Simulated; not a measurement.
**AcRuGe in the BaPtSb-type structure**

Computed with an electronic-structure code (plane waves, PAW, 600 eV cutoff): PBEsol, scalar-relativistic, no spin polarisation, 8×8×8 k-mesh, Gaussian smearing of 0.05 eV; PAW files: the program's generated set soft_2.

```cif
data_structure
_symmetry_space_group_name_H-M 'P 1'
_symmetry_Int_Tables_number 1
_cell_length_a 4.2462
_cell_length_b 4.2462
_cell_length_c 4.4822
_cell_angle_alpha 90.000
_cell_angle_beta 90.000
_cell_angle_gamma 120.000
_cell_volume 69.99
loop_
_atom_site_label
_atom_site_type_symbol
_atom_site_fract_x
_atom_site_fract_y
_atom_site_fract_z
_atom_site_occupancy
Ac1 Ac 0.00000 0.00000 0.00000 1
Ru1 Ru 0.66667 0.33333 0.50000 1
Ge1 Ge 0.33333 0.66667 0.50000 1
```

The start was a prototype's sites filled with these elements, not a measured cell.

The cell is relaxed to zero pressure at this level.

Path: Γ–M–K–Γ–A–L–H–A | L–M | H–K, with Γ = (0.000, 0.000, 0.000), M = (0.500, 0.000, 0.000), K = (0.333, 0.333, 0.000), A = (0.000, 0.000, 0.500), L = (0.500, 0.000, 0.500), H = (0.333, 0.333, 0.500) in reciprocal vectors of the calculation's cell.

**Question.** Is it a metal or an insulator, and if it has a gap, where are the band edges on this path?

**Answer.** A metal: bands cross the Fermi level.

Bands as a text map, energy in eV from the Fermi level (dashes), each leg drawn with the same width:
```
  2.86 |         *      *        *                                         
  2.57 |          *               ***                    *               * 
  2.29 |           *  *            ***                  **                *
  2.00 |            ** *         **  *                  *                  
  1.71 |          ** *           *    *                *                   
  1.43 |  *   ****    * ****    *                      *         **      **
  1.14 |******       **    *****      **              *         *    ******
  0.86 |*    *    ***  *  *  **         * **********  **  ******   **   *  
  0.57 | *    ****       *  *          ***           *        *****    *   
  0.29 |  *  *   *      *  *                        *        *  *    **    
  0.00 |---**-----**-----**---------------***********-*---***--*---**------
 -0.29 |*****       ****  *****         **           *       **          **
 -0.57 |                       *        ***   **** * *      *         ***  
 -0.86 |     *           *      ********* *********** *******      ***     
 -1.14 |            ****               * *      ***  *       *     ********
 -1.43 |**    *** **    *******         ********   **  *  *********   **   
 -1.71 | ****************  **  *********       ***********    *************
 -2.00 |   * ********  * *                   **  ** *           *****      
 -2.29 |    * ******      *               ***             *********  *     
 -2.57 |   * *      *  **  *                     **  *       *     ** *    
 -2.86 | ** * ***    **  *  *            *     **  *        * *****  ***  *
 -3.14 |*  *     ***    * ** ****       ***** *     * *   **           *** 
 -3.43 |***         ****    **** *     ********      ***  **           * **
 -3.71 | **         *  *    *   *********      *    * ****  *        **    
 -4.00 |   *       *    * **       ****         ****    **   *     **      
 -4.29 |    *******      *                                    *****        
 -4.57 |                                                                   
 -4.86 |                                                                   
        Γ      M      K      Γ      A      L      H      AL       MH      K
```

The calculation's cell holds 51 valence electrons, an odd number. Without magnetic order each band takes two, so one stays part-filled and the crystal must be a metal. (Only strong correlation, outside this picture, could make a Mott insulator of it.)

It took roughly 110 core-seconds on a shared host.

Spin–orbit coupling, which matters for such heavy elements, is left out. Spin polarisation wasn't tried.
